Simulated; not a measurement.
# Computed properties of Al$_{2}$ZnTe$_{4}$

Al2ZnTe4:
```
CELL_PARAMETERS angstrom
     -3.02139     3.02139     5.95217
      3.02139    -3.02139     5.95217
      3.02139     3.02139    -5.95217
ATOMIC_POSITIONS crystal
  Al 0.25000 0.75000 0.50000
  Al 0.50000 0.50000 0.00000
  Zn 0.00000 0.00000 0.00000
  Te 0.62705 0.13113 0.02175
  Te 0.86887 0.89062 0.49592
  Te 0.10938 0.60530 0.97825
  Te 0.39470 0.37295 0.50408
```

Space group I-4 (No. 82); conventional cell a = b = 6.043 Å, c = 11.904 Å, α = β = γ = 90.00°.

Method: r²SCAN in a plane-wave PAW code. Geometry: relaxed at this level of theory. Other levels are named where they apply.

Cell and energy:

```
Property                                                      Result
-----------------------------------------------------  -------------
Volume per atom                                             31.05 Å³
Density                                                   4.81 g/cm³
Formation energy from the elements (no fitted shifts)  -0.58 eV/atom
```

Electronic structure:

```
Property                                                                      Result
--------------------------------------------  --------------------------------------
Band gap                                                          2.15 eV (indirect)
Valence-band maximum                                                            at Γ
Conduction-band minimum                                                         at M
Smallest direct gap on the standard path                                     2.18 eV
Electron effective mass                       0.23, 0.46, 0.46 mₑ (principal values)
Hole effective mass, band 1 of 2 at the edge         0.71 along x, 0.58 along z (mₑ)
Hole effective mass, band 2 of 2 at the edge         0.18 along x, 0.58 along z (mₑ)
```

Mechanics:

```
Item                                  Result
----------------------------------  --------
Bulk modulus (Birch–Murnaghan fit)  34.8 GPa
Pressure derivative B′                   4.6
```

Charges:

```
Quantity                                Value
-------------  ------------------------------
Bader charges  Al +1.98, Zn +0.60, Te -1.14 e
```

The first step of the workflow began from a Materials Project structure, measured or hypothetical; the Crystallography Open Database files this formula in space group No. 82, but the cells were not matched. Whether it is the stable phase at ambient conditions was not checked. The r²SCAN relaxation kept the symmetry of its start; whether a distortion lowers the energy is not shown. The references are the lowest solids computed at this level, not always the standard phases. Scalar-relativistic: spin–orbit coupling is off unless named, which matters more the heavier the elements.

Potentials: the later of the program's two PAW sets.
